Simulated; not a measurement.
A run. Input:

Input:
```yaml
crystal:
  lattice:
    - [0.0, 1.9, 1.9]
    - [1.9, 0.0, 1.9]
    - [1.9, 1.9, 0.0]
  atoms:
    - { symbol: Rh, position: [0.0, 0.0, 0.0] }
kpoints:
  mp_grid: { grid: [18, 18, 18] }
hamiltonian:
  xc: r2scan
  pseudopotentials: { paw: { folder: ./paw }, kind: paw }
scf:
  occupations: { method: gaussian, width: 0.1 }
relax:
  f_tol: 0.01
  max_steps: 60
  cell: { stress_tol: 0.015 }
output: { eigenvalues: true }
```

Output (shortened):

```
Pseudopotential: Rh, paw, valence charge 17
Functional definition: r2SCAN
Crystal: 1 atoms, lattice volume = 13.718 Å³
Basis set: ecut = 500 eV, 339 PW (Γ), exchange–correlation on 80×80×80 points (64 copies of the dense FFT grid, shifted against one another)
Bands: 13, of which v1, the nominal top of the filled ones, is band 9 counted from 1 (8 counted from 0)
Symmetry: 48 space group operations
Space group: Fm-3m (ITA 225), of the structure as read, at distance tolerance 2.4e-5 Å
k-points: 195 of 5832
SCF iter   1: F=—  HF=-6415.646314 eV  |F-HF|=—  |Δ(HF+E_count)|=         —  Δρ=9.98e-2  dr2=1.27e0  dr2_τ=2.77e-2  ethr=3.10e-3  ⟨swp⟩=5.1  Hψ=13840  notcnv=0
preconditioner: auto → none
SCF iter   2: F=—  HF=-6415.323097 eV  |F-HF|=—  |Δ(HF+E_count)|=   3.23e-1  Δρ=3.40e-2  dr2=7.91e-2  dr2_τ=5.35e-2  ethr=3.10e-3  ⟨swp⟩=2.4  Hψ=6312  notcnv=0  defer=64
SCF iter   3: F=—  HF=-6415.315655 eV  |F-HF|=—  |Δ(HF+E_count)|=   7.44e-3  Δρ=1.38e-2  dr2=8.09e-3  dr2_τ=1.17e-3  ethr=4.65e-4  ⟨swp⟩=2.4  Hψ=4682  notcnv=0  defer=64
SCF iter   4: F=—  HF=-6415.320279 eV  |F-HF|=—  |Δ(HF+E_count)|=   4.62e-3  Δρ=1.93e-3  dr2=3.35e-4  dr2_τ=3.59e-5  ethr=4.76e-5  ⟨swp⟩=2.3  Hψ=4038  notcnv=0  defer=64
SCF iter   5: F=—  HF=-6415.320227 eV  |F-HF|=—  |Δ(HF+E_count)|=   5.23e-5  Δρ=1.82e-4  dr2=1.38e-6  dr2_τ=4.80e-7  ethr=1.97e-6  ⟨swp⟩=2.6  Hψ=3900  notcnv=0  defer=64
SCF iter   6: F=—  HF=-6415.320224 eV  |F-HF|=—  |Δ(HF+E_count)|=   2.48e-6  Δρ=6.12e-5  dr2=4.18e-7  dr2_τ=4.47e-8  ethr=5.88e-10  ⟨swp⟩=7.8  Hψ=13467  notcnv=0
SCF iter   7: F=-6415.320224 eV  HF=-6415.320224 eV  |F-HF|=5.65e-9  |Δ(HF+E_count)|=   7.61e-8  Δρ=9.36e-6  dr2=1.00e-8  dr2_τ=4.40e-10  ethr=5.88e-10  ⟨swp⟩=2.4  Hψ=8623  notcnv=0
SCF 1 converged in 7 iterations: F = -6415.320224 eV  dr2 = 1.00e-8
relax step   1: F+E_penalty+E_count = -6415.32022440 eV  Δ(F+E_penalty+E_count) = +0.000e0 eV  max|allowed force component| = 0.000e0 eV/Å  Δτ_max = 0.0000 Å  P = -0.003 GPa  Ω = 13.718 Å³  (7 SCF iters, dr2 threshold 1.00e-7 eV, accepted)
Crystal: 1 atoms, lattice volume = 13.718 Å³
iter 1 solved again at ethr=6.35e-8 eV; its pass at ethr=3.10e-3 eV (dr2=1.08e-5 eV) is discarded
SCF iter   1: F=—  HF=-6415.320225 eV  |F-HF|=—  |Δ(HF+E_count)|=         —  Δρ=9.34e-6  dr2=9.89e-9  dr2_τ=4.66e-10  ethr=6.35e-8  ⟨swp⟩=2.9  Hψ=20545  notcnv=0
preconditioner: auto → none
SCF iter   2: F=—  HF=-6415.320224 eV  |F-HF|=—  |Δ(HF+E_count)|=   4.77e-7  Δρ=3.27e-6  dr2=6.06e-10  dr2_τ=4.39e-10  ethr=5.82e-11  ⟨swp⟩=2.0  Hψ=3944  notcnv=0
SCF iter   3: F=—  HF=-6415.320224 eV  |F-HF|=—  |Δ(HF+E_count)|=  1.64e-10  Δρ=1.68e-6  dr2=1.10e-10  dr2_τ=1.12e-11  ethr=3.57e-12  ⟨swp⟩=2.1  Hψ=3527  notcnv=0
SCF iter   4: F=—  HF=-6415.320224 eV  |F-HF|=—  |Δ(HF+E_count)|=  2.44e-10  Δρ=3.04e-7  dr2=7.18e-12  dr2_τ=6.07e-13  ethr=6.44e-13 (applied; sched 1.00e-12)  ⟨swp⟩=2.0  Hψ=3488  notcnv=0
SCF iter   5: F=—  HF=-6415.320224 eV  |F-HF|=—  |Δ(HF+E_count)|=  7.28e-12  Δρ=9.82e-8  dr2=1.11e-12  dr2_τ=1.27e-13  ethr=1.00e-12  ⟨swp⟩=5.0  Hψ=9195  notcnv=0
SCF iter   6: F=-6415.320224 eV  HF=-6415.320224 eV  |F-HF|=9.09e-13  |Δ(HF+E_count)|=  1.82e-12  Δρ=2.66e-8  dr2=8.44e-14  dr2_τ=3.22e-15  ethr=1.00e-12  ⟨swp⟩=4.0  Hψ=7545  notcnv=0
SCF 2 converged in 6 iterations: F = -6415.320224 eV  dr2 = 8.44e-14
relax step   2: F+E_penalty+E_count = -6415.32022440 eV  Δ(F+E_penalty+E_count) = -4.465e-9 eV  max|allowed force component| = 0.000e0 eV/Å  Δτ_max = 0.0000 Å  P = -0.003 GPa  Ω = 13.718 Å³  stress off target by 2.90e-3 GPa  SCF on the basis re-selected at …
basis re-selected at this cell: Δ(F+E_penalty+E_count) = -4.465e-9 eV, ΔP = +0.000 GPa vs the last step
SCF converged after 6 iterations
Stability not checked: this state was not tested for a lower state beside it, because too few of the mixer's solves of this state at the end of the SCF gave a …
Free energy (F): -6415.320224 eV
Harris-Foulkes:  -6415.320224 eV  (|F-HF|=9.09e-13)
Internal energy: -6415.313411 eV  (E = F + TS)
E sigma→0 (E₀):  -6415.316818 eV
Entropy (-TS):   -0.006814 eV (-6.814 meV/atom)
Fermi energy:    22.295888 eV
--- Per-component energies (eV) ---
  E_band       = -101.231409
  E_kinetic    = 537.483726
  E_local      = -1469.389147  (includes V_loc(G=0)·N_el)
  E_nonlocal   = 298.814811
  E_hartree    = 546.113957
  E_xc         = -195.257059
  E_vxc        = -283.939918  (∫ρ·V_xc dr)
  E_paw        = -3622.197560  (= ΣΔE_a)
  E_vpaw       = -296.201389  (= ΣTr[D̂ρ^β])
  E_aug_tail   = -0.000044  (compensation charges beyond the density's cutoff)
  E_vtau       = 19.772625  (kinetic-family band-sum trace: ∫τ·v_τ [+ j·A + Jᵃ·Aᵃ] dr)
  E_ewald      = -2510.512139
  E_core_change = -0.369956  (= ΣΔE_core)
  E_smearing   = -0.006814  (= −TS)
  E_closure    = 0.000000  (closes the sum)
  Σ components = -6415.320224   (vs F -6415.320224, Δ=0.00e0)
  [band-id]    e_kinetic+e_local+e_nonlocal+2·e_hartree+e_vxc+e_vpaw+e_augmentation_tail+e_vtau = -101.231422   (vs E_band -101.231409, Δ=-1.31e-5)
--- Forces (eV/Å), atoms counted from 1 ---
  atom   1  Rh     0.00000000     0.00000000     0.00000000
  max |Σ_I F_I| component: 0.0 eV/Å
--- Stress (GPa, compression-positive) ---
       -0.002899       0.000000       0.000000
        0.000000      -0.002899       0.000000
        0.000000       0.000000      -0.002899
  P = ⅓ Tr σ = -0.0029 GPa (-0.029 kbar)
--- Band table (eV; the first three rows and the last of 195) ---
  k-point 0: bands = ["-58.8709", "-25.4968", "-25.4968", "-25.4968", "14.1283", "19.1089", "19.1089", "19.1089", "21.2099", "21.2099", "38.7800", "44.4148", "44.4148"]
  k-point 1: bands = ["-58.8672", "-25.5212", "-25.5000", "-25.5000", "14.2583", "19.0512", "19.1600", "19.1600", "21.1818", "21.1818", "38.9652", "43.7462", "44.6012"]
  k-point 2: bands = ["-58.8566", "-25.5913", "-25.5095", "-25.5095", "14.6305", "18.9077", "19.2930", "19.2930", "21.1222", "21.1222", "39.4613", "42.3176", "45.1435"]
  k-point 194: bands = ["-58.7063", "-26.0522", "-25.9737", "-25.7925", "17.0234", "17.8974", "18.8604", "21.0794", "23.3394", "31.6202", "33.1788", "34.2274", "35.5920"]
--- Relaxed structure (1 steps of the walk, 1 accepted, 1 SCFs on fresh bases) ---
  F+E_penalty+E_count = -6415.32022440 eV   max|allowed force component| = 0.000e0 eV/Å   (the final SCF, on the basis selected at the relaxed cell)
  cell:  # Å, volume = 13.7180 Å³
    - [0.0, 1.9, 1.9]
    - [1.9, 0.0, 1.9]
    - [1.9, 1.9, 0.0]
  atoms:
    - { symbol: Rh, position: [0.0, 0.0, 0.0] }
```

Cost: very roughly 10 core-seconds on shared cores.

The cell was relaxed with r²SCAN under the symmetry of its start. The run is not spin-polarised. Spin–orbit coupling is left out wherever it is not named.

Potentials: the earlier of the program's two PAW sets. The files were generated under PBE; for other functionals the program regenerates the frozen cores, and for LDA and PBEsol the local potential too.

The program is a plane-wave DFT code.
